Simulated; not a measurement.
**Hf2MgO2: balancing the decomposition**

Computed with DFT PBE, scalar-relativistic, plane waves, PAW. Settings: cutoff 420 eV, Γ-centred meshes spaced at most about 0.3 Å⁻¹, and about 0.25 Å⁻¹ or finer for metals (2π included), Gaussian smearing. No spin polarisation.

The zero of energy is the elements' standard structures at the same level (O₂ as a molecule); no fitted shifts are applied.

All energies are static (0 K, no zero-point motion). These runs have no spin–orbit coupling, which can matter for Hf.

A trial structure of Hf2MgO2 (reached from: YAl2Si2 type (P-3m1); relaxed: space group P-3m1 (No. 164), a = 3.428 Å, c = 8.177 Å) has a formation energy of -1.765 eV/atom. At its composition the lowest mixture among the elements and 4 reference phases computed alike (others may be missing) consists of these:

| phase | source | ΔE_f (eV/atom) |
| --- | --- | --- |
| Hf (solid) | element | -0.001 |
| HfO2 (P2_1/c) | Materials Project | -3.461 |
| MgO (Fm-3m) | Materials Project | -2.685 |

The lowest database cell of Hf (-0.001) lies slightly below the reference, hence the non-zero entry.

Q: Write the balanced decomposition and find its energy per atom, per formula unit and per mole of formula units.

A: Balancing Hf, Mg and O gives 2 Hf2MgO2 → 3 Hf + HfO2 + 2 MgO. The left side holds 10 atoms, and the products take 3/10 (Hf), 3/10 (HfO2) and 4/10 (MgO) of them. The mixture therefore lies at 3/10 × (-0.001) + 3/10 × (-3.461) + 4/10 × (-2.685) = -2.113 eV/atom. The reaction energy is -2.113 − (-1.765) = -0.348 eV/atom. Times 5 atoms that is -1.740 eV per Hf2MgO2, and times 96.485 it is -168 kJ per mole of Hf2MgO2. Decomposition is downhill, so the trial structure is unstable against this mixture.
